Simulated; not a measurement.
Crystals of one space group, with the same sites and like axis ratios (P4/mmm), relaxed and computed with DFT-r²SCAN with PAW potentials.

| crystal | a (Å) | V (Å³/atom) | ΔH_f (eV/atom) | spin order, net moment (μB/atom) | B₀ by P(V) fit (GPa) | gap (eV) |
|---|---|---|---|---|---|---|
| BaTiHO2 | 4.034 | 12.94 | -2.42 | ferromagnetic; net 0.20 | 121 | none |
| LaTiHO2 | 4.005 | 11.76 | -2.41 | moments vanished | 154 | none |
| BaGaHO2 | 3.980 | 12.35 | -1.84 | not spin-polarised | 125 | 0.88 |
| BaInHO2 | 4.297 | 14.47 | -1.75 | not spin-polarised | 106 | 1.31 |

Spin orders computed, not proven ground states: BaTiHO2, P4/mmm (Ba on 1d, Ti on 1a, O on 2f, H on 1b) ferromagnetic. Typed or built starts, not in the databases checked: BaTiHO2, P4/mmm (Ba on 1d, Ti on 1a, O on 2f, H on 1b); LaTiHO2, P4/mmm (La on 1d, Ti on 1a, O on 2f, H on 1b); BaGaHO2, P4/mmm (Ba on 1d, Ga on 1a, O on 2f, H on 1b); BaInHO2, P4/mmm (Ba on 1d, In on 1a, O on 2f, H on 1b). Began spin-polarised and lost the moments: LaTiHO2, P4/mmm (La on 1d, Ti on 1a, O on 2f, H on 1b). All cells were relaxed under the symmetry of their starts (and spin orders); stability against distortions was not tested throughout. Scalar-relativistic: spin–orbit coupling is off unless named, which matters more the heavier the elements.

Potentials: the earlier of the program's two PAW sets. The files were generated under PBE; for other functionals the program regenerates the frozen cores, and for LDA and PBEsol the local potential too.

Formation energies count from the lowest solids of the elements computed at the same level, not from gases.
